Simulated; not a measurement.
Lu: relaxation

The input file (plane waves):

```yaml
crystal:
  lattice:
    - [1.84841215, 3.16642993, -0.03862986]
    - [-1.8611917, 3.17380808, -0.04072995]
    - [0.00333164, -0.07268844, 5.78236543]
  atoms:
    - { symbol: Lu, position: [0.260017, 0.424889, 0.280999] }
    - { symbol: Lu, position: [0.638786, 0.734468, 0.773156] }
kpoints:
  mp_grid: { grid: [6, 6, 3], shift: [0.5, 0.5, 0.5] }
magnetization:
  spin_polarized: false
scf:
  occupations: { method: fermi_dirac }
  lower_state_search: "off"
hamiltonian:
  pseudopotentials: { kind: paw }
  xc: r2scan
basis:
  ecutwfc: 500
  fft_grid_basis: typed
relax:
  max_steps: 60
  cell: { p_target: 0.0 }
  f_tol: 0.03
output:
  forces: true
  stress: true
  eigenvalues: true
  bader: true
  populations: true
  elf: true
  write_potential: true
  volumetric_format: npy
  dos:
    e_range: [-12, 8]
    de: 0.05
    projected: { site_lists: { Lu: [Lu] } }
checkpoint:
  read: saved_state
```

Run with:

```bash
dft run input.yaml --threads 2 --pin off --max-ram 3584MiB --backend cpu --events-out ev --progress --plain --runs-dir out
```

Origin of the cell: a known structure type with other elements, at an estimated volume, so it need not be a known compound.

The smearing width isn't typed, so it takes its default of 0.1 eV.

The saved state is a converged single point of the same cell.

Steps («new basis» is an SCF on plane waves selected anew at the same cell):

| step | ΔF (meV/atom) | max force component (eV/Å) | P (GPa) | volume (Å³) | SCF iterations | step was |
| --- | --- | --- | --- | --- | --- | --- |
| 1 | 0.0 | 0.197 | -5.69 | 67.99 | 9 | accepted |
| 2 | -106.4 | 0.024 | -1.30 | 59.82 | 9 | accepted |
| 3 | -110.8 | 0.034 | 0.48 | 57.54 | 7 | accepted |
| 4 | -111.4 | 0.002 | -0.03 | 58.13 | 7 | accepted |
| 5 | -111.4 | 0.000 | 0.00 | 58.10 | 5 | accepted |
| 6 | -110.7 | 0.000 | -0.01 | 58.10 | 8 | new basis |

The starting structure.

Space group P-1 (No. 2); the run's cell has a = 3.667 Å, b = 3.680 Å, c = 5.783 Å, α = 91.27°, β = 91.21°, γ = 60.66°. Shortest distances: Lu–Lu 3.49 Å.

After:

Space group P6_3/mmc (No. 194); the run's cell has a = 3.505 Å, b = 3.504 Å, c = 5.458 Å, α = 90.01°, β = 90.01°, γ = 60.07°. Shortest distances: Lu–Lu 3.40 Å.

```
CELL_PARAMETERS angstrom
1.75418 3.03395 0.00018
-1.75406 3.03387 0.00018
0.00005 -0.00092 5.45843
ATOMIC_POSITIONS crystal
Lu 0.28291 0.41324 0.27708
Lu 0.61589 0.74612 0.77708
```

- Free energy lowered by: 110.7 meV/atom
- Volume change: -14.55 %
- Final pressure: -0.01 GPa
- Relaxation steps listed: 6

Caveats: no spin-orbit coupling, though heavy elements are present; the k mesh is coarse if the cell is a metal; the relaxation held the start's symmetry, so the end may be a saddle point.

Time: 39 s on 2 threads of Intel(R) Xeon(R) 6975P-C (Granite Rapids), on a shared host, peak memory 0.6 GiB, from a saved density.
